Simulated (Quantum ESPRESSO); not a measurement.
## GeGaAl2O5N (input and log of a self-consistent run)

A calculation, not a measurement. The program is pw.x of Quantum ESPRESSO 7.5 (plane-wave density functional theory). The cell is made up: 10 atoms on a corundum lattice, with randomly drawn elements, strain and displacements, not relaxed. PseudoDojo standard norm-conserving files (v0.5 for PBE, v0.4.1 for LDA and PBEsol) set the functional; there is no spin polarisation, spin-orbit coupling or dispersion term, and the masses in the input are unused placeholders.

Input:

```
&control calculation='scf', pseudo_dir='./dojo.nc.sr.pbe.v0_5.standard.upf', outdir='./o', disk_io='low', tprnfor=.true., tstress=.true. /
&system ibrav=0, nat=10, ntyp=5, nbnd=40, ecutwfc=84.00895049, nosym=.true., tot_charge=0,
 occupations='smearing', smearing='fd', degauss=0.0018374661
/
&electrons conv_thr=7.350e-09, electron_maxstep=60, /
ATOMIC_SPECIES
Al 1.0 Al.upf
Ga 1.0 Ga.upf
Ge 1.0 Ge.upf
N 1.0 N.upf
O 1.0 O.upf
CELL_PARAMETERS angstrom
2.5157 1.4448 4.4627
-2.5124 1.4095 4.4721
-0.029 -2.868 4.4718
ATOMIC_POSITIONS angstrom
Ge -0.0535 -0.082 4.6903
Ga -0.0738 -0.0351 2.0318
Al 0.0283 0.0223 8.7484
Al -0.1236 -0.0257 11.4222
O -0.9766 1.4547 7.9107
O -0.7669 -1.6588 7.7737
O 1.7868 0.0904 7.8371
O 0.8541 -1.3928 5.6672
O 0.7616 1.5645 5.5801
N -1.7871 -0.0964 5.5562
K_POINTS automatic
5 5 5 1 1 1
```

The log is shortened where brackets say so; the opening notice, blank lines, dates and the lines on written files are dropped, and the path of the files is cut. It prints rydbergs, bohrs and kilobars, and counts compression as positive stress. With no partly filled state, the Fermi energy that it prints is only some level between the filled and the empty states on the mesh, and need not lie in the true gap.

```
     Program PWSCF v.7.5
     Parallel version (MPI & OpenMP), running on       4 processor cores
     Number of MPI processes:                 4
     Threads/MPI process:                     1
     [start-up lines left out]
     bravais-lattice index     =            0
     lattice parameter (alat)  =      10.0586  a.u.
     unit-cell volume          =     651.2571 (a.u.)^3
     number of atoms/cell      =           10
     number of atomic types    =            5
     number of electrons       =        68.00
     number of Kohn-Sham states=           40
     kinetic-energy cutoff     =      84.0090  Ry
     charge density cutoff     =     336.0358  Ry
     scf convergence threshold =      7.3E-09
     mixing beta               =       0.7000
     number of iterations used =            8  plain     mixing
     Exchange-correlation= PBE
                           (   1   4   3   4   0   0   0)
     [axes and pseudopotential details left out]
   Cartesian axes
     site n.     atom                  positions (alat units)
         1        Ge     tau(   1) = (  -0.0100512  -0.0154055   0.8811765  )
         2        Ga     tau(   2) = (  -0.0138650  -0.0065943   0.3817185  )
         3        Al     tau(   3) = (   0.0053168   0.0041895   1.6435802  )
         4        Al     tau(   4) = (  -0.0232210  -0.0048283   2.1459126  )
         5        O      tau(   5) = (  -0.1834759   0.2732975   1.4861997  )
         6        O      tau(   6) = (  -0.1440791  -0.3116422   1.4604613  )
         7        O      tau(   7) = (   0.3356899   0.0169836   1.4723724  )
         8        O      tau(   8) = (   0.1604616  -0.2616682   1.0647087  )
         9        O      tau(   9) = (   0.1430834   0.2939259   1.0483450  )
        10        N      tau(  10) = (  -0.3357462  -0.0181109   1.0438549  )
     number of k points=    63  Fermi-Dirac smearing, width (Ry)=  0.0018
                       cart. coord. in units 2pi/alat
        k(    1) = (   0.0002218   0.0001204   0.1191084), wk =   0.0320000
        k(    2) = (   0.0021094  -0.2476622   0.1982640), wk =   0.0320000
     [further k points left out]
     Dense  grid:    67759 G-vectors     FFT dimensions: (  60,  60,  60)
     Estimated max dynamical RAM per process >     186.29 MB
     Estimated total dynamical RAM >     695.53 MB
     Initial potential from superposition of free atoms
     starting charge      67.9916, renormalised to      68.0000
     Starting wfcs are   50 randomized atomic wfcs
     total cpu time spent up to now is        4.5 secs
     per-process dynamical memory:   147.8 Mb
     Self-consistent Calculation
     iteration #  1     ecut=    84.01 Ry     beta= 0.70
     Davidson diagonalization with overlap
     ethr =  1.00E-02,  avg # of iterations =  2.8
     total cpu time spent up to now is       12.7 secs
     total energy              =    -526.54065609 Ry
     estimated scf accuracy    <       2.24869964 Ry
     iteration #  2     ecut=    84.01 Ry     beta= 0.70
     Davidson diagonalization with overlap
     ethr =  3.31E-03,  avg # of iterations =  2.6
     total cpu time spent up to now is       20.9 secs
     total energy              =    -527.19863514 Ry
     estimated scf accuracy    <       1.82388411 Ry
     iteration #  3     ecut=    84.01 Ry     beta= 0.70
     Davidson diagonalization with overlap
     ethr =  2.68E-03,  avg # of iterations =  2.0
     total cpu time spent up to now is       28.8 secs
     total energy              =    -527.51608122 Ry
     estimated scf accuracy    <       0.04072948 Ry
     iteration #  4     ecut=    84.01 Ry     beta= 0.70
     Davidson diagonalization with overlap
     ethr =  5.99E-05,  avg # of iterations =  6.3
     total cpu time spent up to now is       37.7 secs
     total energy              =    -527.53242435 Ry
     estimated scf accuracy    <       0.00799969 Ry
     iteration #  5     ecut=    84.01 Ry     beta= 0.70
     Davidson diagonalization with overlap
     ethr =  1.18E-05,  avg # of iterations =  3.3
     total cpu time spent up to now is       45.7 secs
     total energy              =    -527.53325633 Ry
     estimated scf accuracy    <       0.00209722 Ry
     [iterations 6 to 7 left out]
     iteration #  8     ecut=    84.01 Ry     beta= 0.70
     Davidson diagonalization with overlap
     ethr =  8.49E-08,  avg # of iterations =  2.3
     total cpu time spent up to now is       67.5 secs
     total energy              =    -527.53330656 Ry
     estimated scf accuracy    <       0.00000249 Ry
     iteration #  9     ecut=    84.01 Ry     beta= 0.70
     Davidson diagonalization with overlap
     ethr =  3.66E-09,  avg # of iterations =  3.9
     total cpu time spent up to now is       75.9 secs
     total energy              =    -527.53330748 Ry
     estimated scf accuracy    <       0.00000089 Ry
     iteration # 10     ecut=    84.01 Ry     beta= 0.70
     Davidson diagonalization with overlap
     ethr =  1.30E-09,  avg # of iterations =  2.0
     total cpu time spent up to now is       82.5 secs
     total energy              =    -527.53330752 Ry
     estimated scf accuracy    <       0.00000018 Ry
     iteration # 11     ecut=    84.01 Ry     beta= 0.70
     Davidson diagonalization with overlap
     ethr =  2.70E-10,  avg # of iterations =  3.0
     total cpu time spent up to now is       90.1 secs
     total energy              =    -527.53330757 Ry
     estimated scf accuracy    <       0.00000001 Ry
     iteration # 12     ecut=    84.01 Ry     beta= 0.70
     Davidson diagonalization with overlap
     ethr =  2.05E-11,  avg # of iterations =  2.0
     total cpu time spent up to now is       96.7 secs
     End of self-consistent calculation
          k = 0.0002 0.0001 0.1191 (  8482 PWs)   bands (ev):
   -14.9529 -14.8609 -14.8290 -14.7819 -14.7658 -10.4654  -8.6726  -8.4385
    -8.0786  -7.8981  -4.0250  -3.6712  -3.6163  -3.5939  -3.4475  -2.2859
     0.6374   2.1378   3.0693   3.1666   3.8480   4.5020   4.8766   5.2664
     5.6038   6.7512   7.0802   7.2712   7.5246   7.7639   8.0548   8.7534
     9.3957  10.0063  12.2848  15.1334  16.0598  17.6142  18.1718  18.4788
     [levels at the other k points left out]
     the Fermi energy is    11.4880 ev
!    total energy              =    -527.53330757 Ry
     estimated scf accuracy    <          2.7E-09 Ry
     smearing contrib. (-TS)   =      -0.00000000 Ry
     internal energy E=F+TS    =    -527.53330757 Ry
     The total energy is F=E-TS. E is the sum of the following terms:
     one-electron contribution =    -200.86361043 Ry
     hartree contribution      =     155.55155569 Ry
     xc contribution           =    -138.69286005 Ry
     ewald contribution        =    -343.52839279 Ry
     convergence has been achieved in  12 iterations
     Forces acting on atoms (cartesian axes, Ry/au):
     atom    1 type  3   force =    -0.04462694    0.05850381    0.09203800
     atom    2 type  2   force =     0.04526476   -0.02342356   -0.10360165
     atom    3 type  1   force =    -0.00233550    0.00437631   -0.00103933
     atom    4 type  1   force =     0.05201325    0.00598536   -0.01545041
     atom    5 type  5   force =     0.00964015   -0.02692434   -0.00722342
     atom    6 type  5   force =    -0.02359198    0.07289132    0.06238619
     atom    7 type  5   force =    -0.04728638   -0.03851961    0.02797163
     atom    8 type  5   force =     0.07064274    0.00686382   -0.03029707
     atom    9 type  5   force =    -0.07980785   -0.00193256   -0.02453024
     atom   10 type  4   force =     0.02008774   -0.05782055   -0.00025370
     Total force =     0.249064     Total SCF correction =     0.000069
     Computing stress (Cartesian axis) and pressure
          total   stress  (Ry/bohr**3)                   (kbar)     P=      -18.71
  -0.00039065  -0.00010004   0.00016451          -57.47      -14.72       24.20
  -0.00010004  -0.00022400  -0.00000718          -14.72      -32.95       -1.06
   0.00016451  -0.00000718   0.00023315           24.20       -1.06       34.30
     init_run     :      4.01s CPU      4.17s WALL (       1 calls)
     electrons    :     91.81s CPU     92.14s WALL (       1 calls)
     forces       :      1.23s CPU      1.23s WALL (       1 calls)
     stress       :      4.16s CPU      4.16s WALL (       1 calls)
     [timing details left out]
     PWSCF        :   1m41.59s CPU   1m42.13s WALL
     JOB DONE.
```

In other units: free energy -7177.456 eV for the cell, pressure -1.87 GPa, largest force component 2.664 eV/Å. A rerun of this cell at a cutoff of 1437 eV and k mesh 7 x 7 x 7 moved values by no more than 0.003 eV in energy, 0.02 GPa in stress and 0.002 eV/Å in force.